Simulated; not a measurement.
A starting guess for Hf2SiN:

```yaml
crystal:
  lattice:
    - [3.16984, 0.00000, 0.00000]
    - [-1.58492, 2.74516, 0.00000]
    - [0.00000, 0.00000, 14.20888]
  atoms:
    - { symbol: Si, position: [0.33333, 0.66667, 0.75000] }
    - { symbol: Si, position: [0.66667, 0.33333, 0.25000] }
    - { symbol: Hf, position: [0.33333, 0.66667, 0.08600] }
    - { symbol: Hf, position: [0.66667, 0.33333, 0.58600] }
    - { symbol: Hf, position: [0.66667, 0.33333, 0.91400] }
    - { symbol: Hf, position: [0.33333, 0.66667, 0.41400] }
    - { symbol: N, position: [0.00000, 0.00000, 0.00000] }
    - { symbol: N, position: [0.00000, 0.00000, 0.50000] }
```

Problem. What pressure and largest force component does DFT-PBE with PAW potentials find here?

Solution. -0.1 GPa and 2.64 eV/Å.

Problem. Cell and atoms are relaxed under the start's symmetry. What changes?

Solution. The volume shrinks by 3.1 % and the energy changes by -125 meV/atom; space group P6_3/mmc. Structure at the end of this first relaxation, on a coarse k-mesh:
```yaml
crystal:
  lattice:
    - [3.22428, 0.00000, 0.00000]
    - [-1.61214, 2.79231, 0.00000]
    - [0.00000, 0.00000, 13.30198]
  atoms:
    - { symbol: Si, position: [0.33333, 0.66667, 0.75000] }
    - { symbol: Si, position: [0.66667, 0.33333, 0.25000] }
    - { symbol: Hf, position: [0.33333, 0.66667, 0.09605] }
    - { symbol: Hf, position: [0.66667, 0.33333, 0.59605] }
    - { symbol: Hf, position: [0.66667, 0.33333, 0.90395] }
    - { symbol: Hf, position: [0.33333, 0.66667, 0.40395] }
    - { symbol: N, position: [0.00000, 0.00000, 0.00000] }
    - { symbol: N, position: [0.00000, 0.00000, 0.50000] }
```

The start of the workflow was typed in or built on a structure type; neither database checked (COD, Materials Project) lists it. Whether it is the stable phase at ambient conditions was not checked. The PBE relaxation kept the symmetry of its start; whether a distortion lowers the energy is not shown. No spin polarisation was allowed. Scalar-relativistic: spin–orbit coupling is off unless named, which matters more the heavier the elements.

Potentials: the earlier of the program's two PAW sets.
